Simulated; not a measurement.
# YbNi2P2: computed property card

YbNi2P2:
```yaml
crystal:
  lattice:
    - [-1.89948, 1.89948, 4.64888]
    - [1.89948, -1.89948, 4.64888]
    - [1.89948, 1.89948, -4.64888]
  atoms:
    - { symbol: Yb, position: [0.00000, 0.00000, 0.00000] }
    - { symbol: P, position: [0.37823, 0.37823, 0.00000] }
    - { symbol: P, position: [0.62177, 0.62177, 0.00000] }
    - { symbol: Ni, position: [0.75000, 0.25000, 0.50000] }
    - { symbol: Ni, position: [0.25000, 0.75000, 0.50000] }
```

Space group I4/mmm (No. 139); conventional cell a = 3.7990 Å, b = 3.7990 Å, c = 9.2978 Å, α = 90.00°, β = 90.00°, γ = 90.00°.

Method: plane-wave PAW PBEsol. Geometry: relaxed at this level of theory. Other levels are named where they apply.

### Cell and energy

- Volume per atom: 13.42 Å³
- Density: 8.72 g/cm³
- Formation energy from the elements (no fitted shifts): -1.05 eV/atom

### Electronic structure

Electronic character: metallic (no gap)
Density of states at the Fermi level: 0.56 states/eV per atom (mean over ±0.08 eV)

### Magnetism

Magnetic order: non-magnetic (starting moments vanished)

### Mechanics

Bulk modulus (Birch–Murnaghan fit): 149 GPa
Pressure derivative B′: 5.0

### Charges

Bader charges: Yb +1.37, P -0.62, Ni -0.07 e

The workflow started from an entry of the Crystallography Open Database (COD). Whether it is the stable phase at ambient conditions was not checked. The cell was relaxed with PBEsol under the symmetry of its start; its stability against distortions is not shown here. The workflow began spin-polarised and lost its moments. The 4f shell is in the valence. No Hubbard U is applied. The references are the lowest solids computed at this level, not always the standard phases. Spin–orbit coupling is left out wherever it is not named.

Potentials: the later of the program's two PAW sets.
